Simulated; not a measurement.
According to plane-wave PAW PBE, YSi2Pd2 in the tetragonal phase (I4/mmm; Y on 2a, Pd on 4d, Si on 4e) relaxes to a = 4.153 Å, c = 9.982 Å. Its formation energy from the elements is -0.95 eV/atom, with no fitted shifts.

Electronic character: metallic (no gap).

The bulk modulus is 129 GPa.

The workflow started from an entry of the Crystallography Open Database (COD). Whether it is the stable phase at ambient conditions was not checked. The cell was relaxed with PBE under the symmetry of its start; whether a distortion lowers the energy is not shown. No spin polarisation was allowed. The references are the lowest solids computed at this level, not always the standard phases. Scalar-relativistic: spin–orbit coupling is off unless named, which matters more the heavier the elements.

Potentials: the later of the program's two PAW sets.
